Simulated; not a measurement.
A run. Input:

Input:
```yaml
crystal:
  lattice:
    - [3.8331423645, 0.0, 0.0]
    - [0.0, 3.8331423645, 0.0]
    - [0.0, 0.0, 4.629360119]
  atoms:
    - { symbol: Ti, position: [0.5, 0.5, 0.4907767534], spin: 0.8 }
    - { symbol: Bi, position: [0.0, 0.0, 0.0608595028], spin: 0.13 }
    - { symbol: O, position: [0.5, 0.5, 0.8752115002], spin: -0.04 }
    - { symbol: O, position: [0.5, 0.0, 0.3395761218], spin: 0.0 }
    - { symbol: O, position: [0.0, 0.5, 0.3395761218], spin: 0.0 }
kpoints:
  mp_grid: { grid: [11, 11, 9] }
  band_path:
    path:
      - [[0.0, 0.0, 0.0], [0.0, 0.5, 0.0], [0.5, 0.5, 0.0], [0.0, 0.0, 0.0], [0.0, 0.0, 0.5], [0.0, 0.5, 0.5], [0.5, 0.5, 0.5], [0.0, 0.0, 0.5]]  # Γ-X-M-Γ-Z-R-A-Z
      - [[0.0, 0.5, 0.0], [0.0, 0.5, 0.5]]  # X-R
      - [[0.5, 0.5, 0.0], [0.5, 0.5, 0.5]]  # M-A
    npoints: 12
hamiltonian:
  xc: r2scan
  pseudopotentials: { paw: { folder: ./paw }, kind: paw }
magnetization: { spin_polarized: true }
scf:
  n_extra_bands: 10
  convergence: { dr2_threshold: 0.0000000001 }
  occupations: { method: gaussian, width: 0.05 }
checkpoint: { write: metal.run }
output:
  forces: true
  stress: true
  eigenvalues: true
  cutoff_correction: 700 eV
  dos:
    e_range: [-15.0, 12.0]
    de: 0.05
    nscf_kmesh: { grid: [16, 16, 14] }
    projected: { site_lists: { cell: [Bi, O, Ti] } }
```

Output (shortened):

```
Pseudopotential: Ti, paw, valence charge 12
Pseudopotential: Bi, paw, valence charge 15
Pseudopotential: O, paw, valence charge 6
Functional definition: r2SCAN
Crystal: 5 atoms, lattice volume = 68.019 Å³
Basis set: ecut = 500 eV, 1689 PW (Γ), exchange–correlation on 120×120×144 points (64 copies of the dense FFT grid, shifted against one another)
Bands: 33, of which v1, the nominal top of the filled ones, is band 23 counted from 1 (22 counted from 0)
Symmetry: 8 space group operations
Space group: P4mm (ITA 99), of the structure as read, at distance tolerance 4.1e-5 Å
k-points: 105 of 1089 (time reversal used)
Starting moments: Σ|m| = 0.97 μB on 3 of 5 sites
SCF iter   1: F=—  HF=-16624.766644 eV  |F-HF|=—  |Δ(HF+E_count)|=         —  Δρ=3.68e-2 (↑3.68e-2 ↓3.17e-2)  dr2=3.34e0  dr2_τ=6.83e-2  dr2_m=9.66e-2  M=0.801 μB ∫|m|=0.959 μB  β_m=1.00  ethr=3.10e-3  ⟨swp⟩=6.0  Hψ=28581  notcnv=0  defer=38
Mixer restart at iter 1: flushing history
preconditioner: auto → Kerker (q_TF=auto, 2.547 Å⁻¹)
spin=Collinear: Kerker preconditioning applied to the charge; magnetization (m = ρ↑ − ρ↓) channel mixes plain (no charge-response kernel on spin).
SCF iter   2: F=—  HF=-16625.343024 eV  |F-HF|=—  |Δ(HF+E_count)|=   5.76e-1  Δρ=2.64e-2 (↑2.64e-2 ↓2.21e-2)  dr2=2.16e0  dr2_τ=1.14e-2  dr2_m=1.27e-2  M=0.887 μB ∫|m|=1.003 μB  β_m=0.94  ethr=3.10e-3  ⟨swp⟩=2.3  Hψ=11836  notcnv=0  defer=644  κ⁻¹=1.0e0(r=1)
SCF iter   3: F=—  HF=-16626.093102 eV  |F-HF|=—  |Δ(HF+E_count)|=   7.50e-1  Δρ=1.68e-2 (↑1.54e-2 ↓1.68e-2)  dr2=1.11e0  dr2_τ=4.41e-3  dr2_m=2.24e-3  M=0.926 μB ∫|m|=1.027 μB  β_m=0.99  ethr=3.10e-3  ⟨swp⟩=2.0  Hψ=8598  notcnv=0  defer=644  κ⁻¹=1.1e-1(r=2)
SCF iter   4: F=—  HF=-16626.597367 eV  |F-HF|=—  |Δ(HF+E_count)|=   5.04e-1  Δρ=9.55e-3 (↑9.55e-3 ↓9.05e-3)  dr2=4.21e-1  dr2_τ=1.28e-3  dr2_m=9.19e-4  M=0.912 μB ∫|m|=1.022 μB  β_m=1.00  ethr=2.46e-3  ⟨swp⟩=2.1  Hψ=10281  notcnv=0  defer=626  κ⁻¹=4.2e-2(r=3)…
SCF iter   5: F=—  HF=-16626.587476 eV  |F-HF|=—  |Δ(HF+E_count)|=   9.89e-3  Δρ=5.85e-3 (↑5.34e-3 ↓5.85e-3)  dr2=9.45e-2  dr2_τ=8.63e-4  dr2_m=8.22e-4  M=0.891 μB ∫|m|=1.014 μB  β_m=1.00  ethr=9.37e-4  ⟨swp⟩=2.0  Hψ=11028  notcnv=0  defer=626  κ⁻¹=1.4e-2(r=4)…
SCF iter   6: F=—  HF=-16626.606267 eV  |F-HF|=—  |Δ(HF+E_count)|=         —  Δρ=4.11e-3 (↑4.11e-3 ↓3.50e-3)  dr2=2.61e-2  dr2_τ=4.62e-4  dr2_m=6.71e-4  M=0.886 μB ∫|m|=0.990 μB  β_m=1.00  ethr=2.10e-4  ⟨swp⟩=2.6  Hψ=12559  notcnv=0  defer=613
Mixer restart at iter 6: flushing history
SCF iter   7: F=—  HF=-16626.618187 eV  |F-HF|=—  |Δ(HF+E_count)|=   1.19e-2  Δρ=2.91e-3 (↑2.91e-3 ↓2.79e-3)  dr2=1.55e-2  dr2_τ=2.48e-4  dr2_m=4.90e-5  M=0.885 μB ∫|m|=0.985 μB  β_m=1.00  ethr=5.79e-5  ⟨swp⟩=2.0  Hψ=8327  notcnv=0  defer=613  κ⁻¹=1.0e0(r=1)
SCF iter   8: F=—  HF=-16626.636276 eV  |F-HF|=—  |Δ(HF+E_count)|=   1.81e-2  Δρ=9.10e-4 (↑8.54e-4 ↓9.10e-4)  dr2=1.28e-3  dr2_τ=2.64e-5  dr2_m=4.90e-5  M=0.880 μB ∫|m|=0.978 μB  β_m=1.00  ethr=3.45e-5  ⟨swp⟩=2.0  Hψ=12848  notcnv=0  defer=613  κ⁻¹=1.7e-2(r=2)…
SCF iter  23: F=-16626.638217 eV  HF=-16626.638217 eV  |F-HF|=1.46e-11  |Δ(HF+E_count)|=  8.00e-11  Δρ=1.22e-7 (↑1.22e-7 ↓1.06e-7)  dr2=3.17e-11  dr2_τ=6.49e-13  dr2_m=8.09e-13  M=0.880 μB ∫|m|=0.982 μB  ethr=1.00e-12  ⟨swp⟩=9.0  Hψ=28227  notcnv=0
SCF 1 converged in 23 iterations: F = -16626.638217 eV  dr2 = 3.17e-11
Stability not checked (another_mixer)
NSCF: frozen V_eff on 111 k-points
NSCF: frozen V_eff on 360 k-points
SCF converged after 23 iterations
Magnetization: 0.8800 μB (22.9400 up, 22.0600 down)
Absolute magnetization: 0.9783 μB (∫|ρ↑−ρ↓|, with the PAW one-centre terms)
Spin contamination: 0.0042 ħ² per cell (⟨S²⟩ above its minimum at these occupations)
Per-site moments (μB) at R_I (Å): [(0.4771855987037637, 0.7341208401424355), (0.027731765335892763, 0.9530505681203901), (-0.02605988109326511, 0.7341208401424355), (-0.003936705264752085, 0.8416609547971506), (-0.003936705264751793, 0.8416609547971506)]
Free energy (F): -16626.638217 eV
Harris-Foulkes:  -16626.638217 eV  (|F-HF|=1.46e-11)
Internal energy: -16626.636887 eV  (E = F + TS)
E sigma→0 (E₀):  -16626.637552 eV
Entropy (-TS):   -0.001330 eV (-0.266 meV/atom)
Estimated correction to a cutoff of 700 eV: -0.015734 eV
Fermi energy:    12.569847 eV
--- Per-component energies (eV) ---
  E_band       = -285.544672
  E_kinetic    = 1041.761844
  E_local      = -3195.135854  (includes V_loc(G=0)·N_el)
  E_nonlocal   = 624.813423
  E_hartree    = 1213.700763
  E_xc         = -469.018910
  E_vxc        = -612.805230  (∫ρ·V_xc dr)
  E_paw        = -12229.305797  (= ΣΔE_a)
  E_vpaw       = -610.805685  (= ΣTr[D̂ρ^β])
  E_aug_tail   = 0.000939  (compensation charges beyond the density's cutoff)
  E_vtau       = 39.224262  (kinetic-family band-sum trace: ∫τ·v_τ [+ j·A + Jᵃ·Aᵃ] dr)
  E_ewald      = -3613.979378
  E_core_change = 0.526082  (= ΣΔE_core)
  E_smearing   = -0.001330  (= −TS)
  E_closure    =  0.000000  (closes the sum)
  Σ components = -16626.638217   (vs F -16626.638217, Δ=0.00e0)
  [band-id]    e_kinetic+e_local+e_nonlocal+2·e_hartree+e_vxc+e_vpaw+e_augmentation_tail+e_vtau = -285.544774   (vs E_band -285.544672, Δ=-1.03e-4)
--- Forces (eV/Å), atoms counted from 1 ---
  atom   1  Ti     0.00000000     0.00000000     0.00041633
  atom   2  Bi     0.00000000     0.00000000     0.00014960
  atom   3  O      0.00000000     0.00000000    -0.00023533
  atom   4  O      0.00000000     0.00000000    -0.00021870
  atom   5  O      0.00000000     0.00000000    -0.00021870
  max |Σ_I F_I| component: 1.07e-4 eV/Å
--- Stress (GPa, compression-positive) ---
        0.001258       0.000000       0.000000
        0.000000       0.001258       0.000000
        0.000000       0.000000      -0.001074
  P = ⅓ Tr σ = 0.0005 GPa (0.005 kbar)
--- Band table (eV; the first three rows and the last of 210) ---
  k-point 0 ↑: bands = ["-48.1745", "-23.6660", "-23.4028", "-23.4028", "-13.4213", "-13.1933", "-13.1901", "-13.1901", "-13.1853", "-10.0784", "-8.2187", "-7.7165", "0.8005", "4.7976", "4.7976", "6.1055", "6.9819", "7.1365", "7.1365", "7.5361", "7.8802", …
  k-point 1 ↑: bands = ["-48.1745", "-23.6672", "-23.4028", "-23.4028", "-13.4210", "-13.1933", "-13.1903", "-13.1903", "-13.1845", "-10.0613", "-8.2192", "-7.7218", "0.7443", "4.7816", "4.7816", "6.2084", "6.9706", "7.1603", "7.1603", "7.4812", "7.8878", …
  k-point 2 ↑: bands = ["-48.1744", "-23.6702", "-23.4027", "-23.4027", "-13.4202", "-13.1932", "-13.1907", "-13.1907", "-13.1826", "-10.0173", "-8.2202", "-7.7360", "0.6102", "4.7421", "4.7421", "6.4137", "6.9423", "7.2223", "7.2223", "7.4222", "7.9043", …
  k-point 104 ↓: bands = ["-47.3554", "-23.3764", "-22.3645", "-22.3645", "-13.2952", "-13.2930", "-13.2357", "-13.1793", "-13.1096", "-8.5297", "-8.4898", "-7.6213", "-0.5982", "4.6385", "4.6756", "4.8428", "5.6890", "6.6078", "7.0193", "8.1466", "8.1503", …
```

Cost: roughly 8 core-minutes on shared cores.

The start of the workflow was typed in or built on a structure type; neither database checked (COD, Materials Project) lists it. Its standing as an ambient phase is unchecked. The r²SCAN relaxation kept the symmetry of its start; its stability against distortions is not shown here. The final state is ferromagnetic, the only order run, not a proven ground state. The cell computed holds one magnetic atom, so no antiferromagnetic order was within reach. Other orbital occupations within this spin state were not tried. No Hubbard U is applied. The compound may be a true metal, but semilocal functionals without U, or a wrong spin order, can also close a gap. Scalar-relativistic: spin–orbit coupling is off unless named, which matters more the heavier the elements.

Potentials: the earlier of the program's two PAW sets. The files were generated under PBE; for other functionals the program regenerates the frozen cores, and for LDA and PBEsol the local potential too.

The program is a plane-wave DFT code.
